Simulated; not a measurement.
Profile along the C–C line in LiC (space group Immm)

LiC (space group Immm)

```xyz
4
Lattice="-1.8053 2.4111 2.6788 1.8053 -2.4111 2.6788 1.8053 2.4111 -2.6788" Properties=species:S:1:pos:R:3 pbc="T T T"
Li     0.0000     2.4111     1.2790
Li     1.8053     0.0000     1.3999
C      0.0000     4.1976     0.0000
C      0.0000     0.6247     0.0000
```

Fields along a shortest C–C line of a (001) plane (1.25 Å), from C to C, interpolated on the slice's grid (step about 0.2 Å). Level of theory: r2SCAN (plane waves to 500 eV, PAW, scalar-relativistic). k mesh 11×11×11. These are valence fields of a PAW run, semicore shells included where kept as valence: close to a nucleus they are smooth pseudo fields. LiC was relaxed with its symmetry unable to fall.

```tsv
distance from C (Å)	valence electron density (e/Å³)	electron localisation function
0.00	1.65	x
0.06	1.75	x
0.12	1.93	x
0.19	2.16	x
0.25	2.39	0.34
0.31	2.58	0.55
0.38	2.72	0.71
0.44	2.79	0.81
0.50	2.81	0.86
0.56	2.82	0.88
0.62	2.82	0.88
0.69	2.82	0.88
0.75	2.81	0.87
0.81	2.78	0.82
0.88	2.71	0.71
0.94	2.59	0.52
1.00	2.40	0.33
1.06	2.16	x
1.12	1.92	x
1.19	1.74	x
1.25	1.67	x
```

x: too close to a nucleus for the ELF to mean much.

Density on the C–C line (1.25 Å) at its midpoint: 2.82 e/Å³. ELF at that point: 0.9. ELF maximum in the middle third of the C–C line: 0.88, 0.6 Å from C.
